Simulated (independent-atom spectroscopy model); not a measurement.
Simulated microprobe data: single-scattering Monte Carlo (8000 tracks, Dirac elastic cross sections, Joy-Luo stopping), k-ratios against notional pure-element standards, absorption on the way out, no fluorescence or Coster-Kronig feeding. H to Be give no line.

Question: At 15 keV and take-off angle 40° a compound of density 3.375 g/cm³ gives the k-ratios Zn Kα 0.311, P Kα 0.567. It holds only these elements. What is its simplest formula?

Answer: The composition follows by iterating the matrix correction: ZnP₄, with mass fractions Zn 34.5 %, P 65.5 %. The matrix corrections, mass fraction over k-ratio, are Zn 1.11, P 1.15; the escaping fractions of the generated X-rays are Zn 0.99, P 0.77.

Run: 0.65 s of CPU time on 1 thread of Intel(R) Xeon(R) Processor @ 2.60GHz (shared host), peak memory 0.87 GiB. The time includes the standards where they had not yet been cached.
